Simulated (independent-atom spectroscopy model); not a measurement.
Simulated ion backscattering from a thin film (Rutherford cross sections with L'Ecuyer screening, mean atomic weights, no energy loss or resonances); ideal resolution, and atoms about as light as the ion give no peak. Conditions: 1.5 MeV ⁴He ions, scattering angle 120°.

**Question.** Every element of the compound shows at least one peak. Which elements are present, and in what ratio?

```
energy (keV)  relative intensity
         202                0.90
         789                74.6
        1205               100.0
```

In this model the signal per atom, relative to the largest, is 0.00902 for the peak at 202, 0.124 for the peak at 789, 1.00 for the peak at 1205.

**Answer.** LiMnF₆. Assignments: 202 Li, 789 F, 1205 Mn. Intensity over signal per atom gives Li 0.90/0.00902 ≈ 100, F 74.6/0.124 ≈ 600, Mn 100.0/1.00 ≈ 100, in the ratio 1 : 6 : 1.
